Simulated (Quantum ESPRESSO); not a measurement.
Field gradients of KPO$_{3}$ from PBE PAW (JTH datasets; density from pw.x of a modified build of Quantum ESPRESSO, gradients reconstructed from it by a script), 22.5 Ha, k-mesh 5×4×2 through Γ:

```xyz
20
Lattice="4.4453 0.0000 0.0000 0.0000 5.8167 0.0000 0.0000 0.0000 12.4259" Properties=species:S:1:pos:R:3 pbc="T T T"
K      1.0315     4.3626     7.3626
K      3.4138     1.4542     5.0633
K      1.1912     1.4542     1.1496
K      3.2541     4.3626    11.2762
P      3.0251     1.4542     8.3559
P      1.4202     4.3626     4.0700
P      3.6428     4.3626     2.1430
P      0.8025     1.4542    10.2829
O      1.4837     1.4542     8.8239
O      2.9615     4.3626     3.6020
O      0.7389     4.3626     2.6109
O      3.7064     1.4542     9.8149
O      1.1563     3.0813     4.7703
O      3.2889     2.7354     7.6556
O      1.0663     2.7354    10.9832
O      3.3790     3.0813     1.4426
O      3.3790     5.6438     1.4426
O      1.0663     0.1729    10.9832
O      3.2889     0.1729     7.6556
O      1.1563     5.6438     4.7703
```
The cell comes from the Materials Project (a computed structure). It is KPO3 in Pnma; whether this form has been observed was not checked. Stability against distortions was not tested. Forces on the atoms reach 0.94 eV/Å at this level.

Vzz is the sum of three terms, each taken along its main axis: the smooth valence density, the ions (nucleus and frozen core) with the augmentation charges of all other spheres, and the all-electron minus smooth density in the atom's own sphere. The split hangs on the datasets.  Cores are frozen. Against all-electron runs on small test molecules, this scheme's |Vzz| missed by +10 % on K, −2 to +6 % on O. P had no test against all-electron runs.

```json
[
 {"site": "K (atoms 1, 2, 3, 4)", "smooth valence density": "0.047", "ions and other spheres": "-0.030", "own sphere": "?", "Vzz (a.u.)": "?"},
 {"site": "P (atoms 5, 6, 7, 8)", "smooth valence density": "-0.255", "ions and other spheres": "0.121", "own sphere": "?", "Vzz (a.u.)": "?"},
 {"site": "O1 (atoms 9, 10, 11, 12)", "smooth valence density": "-0.366", "ions and other spheres": "0.693", "own sphere": "?", "Vzz (a.u.)": "?"},
 {"site": "O2 (atoms 13, 14, 15, 16, 17, 18, …)", "smooth valence density": "-0.338", "ions and other spheres": "0.559", "own sphere": "?", "Vzz (a.u.)": "?"}
]
```

**Question.** Some entries are withheld; supply them.

**Answer.** 
- K (atoms 1, 2, 3, 4), own sphere: 0.208
- K (atoms 1, 2, 3, 4), Vzz (a.u.): 0.225
- P (atoms 5, 6, 7, 8), own sphere: -0.761
- P (atoms 5, 6, 7, 8), Vzz (a.u.): -0.895
- O1 (atoms 9, 10, 11, 12), own sphere: 0.987
- O1 (atoms 9, 10, 11, 12), Vzz (a.u.): 1.314
- O2 (atoms 13, 14, 15, 16, 17, 18, …), own sphere: 0.525
- O2 (atoms 13, 14, 15, 16, 17, 18, …), Vzz (a.u.): 0.746
